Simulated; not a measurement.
Be₁₂W in space group I4/mmm (No. 139; Be on 8i, Be on 8f, Be on 8j, W on 2a) under volume change, plane-wave PAW PBEsol, shape and atoms relaxed at each volume.

| V (Å³/atom) | E − E(relaxed) (meV/atom) | P (GPa) |
|---|---|---|
| 7.528 | 35.7 | 16.51 |
| 7.776 | [?] | [?] |
| 8.024 | [?] | [?] |
| 8.272 | 0.0 | 0.00 |
| 8.520 | 3.3 | -4.15 |
| 8.768 | 12.6 | -7.78 |
| 9.017 | 27.1 | -10.94 |

**Question.** Some entries are withheld; supply them.

**Answer.** 
- 7.776, E − E(relaxed) (meV/atom): 15.1
- 7.776, P (GPa): 10.23
- 8.024, E − E(relaxed) (meV/atom): 3.6
- 8.024, P (GPa): 4.76

**Question.** What does a third-order Birch–Murnaghan fit give for V₀, B₀ and B′?

**Answer.** V₀ = 8.27 Å³/atom, B₀ = 148 GPa, B′ = 3.6.

The workflow started from a Materials Project entry (that database holds measured and hypothetical structures alike); the Crystallography Open Database copy checked does not list it. Its standing as an ambient phase is unchecked. Symmetry was held in the PBEsol relaxation; of distortions, only those at the zone centre were tested. No spin polarisation was allowed. Spin–orbit coupling is left out wherever it is not named.

Potentials: the later of the program's two PAW sets.
